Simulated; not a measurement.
A generated cell, not matched to a known phase here, of TiGe₂: Fm-3m (No. 225), cF12; a = b = c = 6.0944 Å, α = β = γ = 90.00°; Ti 4a (0.000, 0.000, 0.000); Ge 8c (0.250, 0.250, 0.250). The numbers are results of PBEsol (plane waves to 420 eV, PAW, scalar-relativistic), not measurements. Element references, the lowest calculated here: Ge (Fd-3m), Ti (P6/mmm, not the ambient form).

Total energies (eV/atom, σ → 0; comparable only within this code, potentials and settings):

| phase | E (eV/atom) |
|---|---|
| TiGe2 (Fm-3m) | -3660.265 |
| Ge (Fd-3m) | -4253.504 |
| Ti (P6/mmm) | -2473.915 |

**Question.** What is the formation energy of this Fm-3m form of TiGe2 from the elements?

**Answer.** E_f = -3660.265 − [1 × (-2473.915) + 2 × (-4253.504)] / 3 = 0.04 eV/atom (0.1 eV per formula unit).

A lower structure of this composition may exist.

Static energies, no anion corrections, no zero-point energy. Values are rounded to 0.01 eV/atom. Not shown to be the ambient phase of their composition (a lower form may be missing, and a cell relaxed within its start's symmetry can be a saddle point): TiGe2 (Fm-3m). The compounds carry no spin polarisation. A magnetic state may lie lower.
